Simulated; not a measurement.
Values for one crystal, relaxed and computed with LDA in a plane-wave PAW code; other levels are named.

| Item | Value |
|---|---|
| Volume per atom | 12.92 Å³ |
| Band gap | 3.49 eV (indirect) |
| Largest static χ(2) component | 4.2 pm/V |
| Highest zone-centre frequency (without LO–TO term) | 114.0 meV |
| Formation energy from the elements (no fitted shifts) | -1.69 eV/atom |
| Vibrational entropy at 300 K | 19.3 J/(K·mol of atoms) |
| Poisson's ratio | 0.26 |

Problem. Which of these materials gives this?
A. LaAlO3, R-3c (La on 6a, Al on 6b, O on 18e)
B. ZnO, rock salt
C. K2O, anti-fluorite
D. GeO2, P3_221 (Ge on 3a, O on 6c)

Solution. D, GeO2, P3_221 (Ge on 3a, O on 6c)

The cell was relaxed with LDA under the symmetry of its start; phonons on a q-mesh show no instability. The references are the lowest solids computed at this level, not always the standard phases (solids in place of the gases). Scalar-relativistic: spin–orbit coupling is off unless named, which matters more the heavier the elements.

Potentials: the later of the program's two PAW sets.
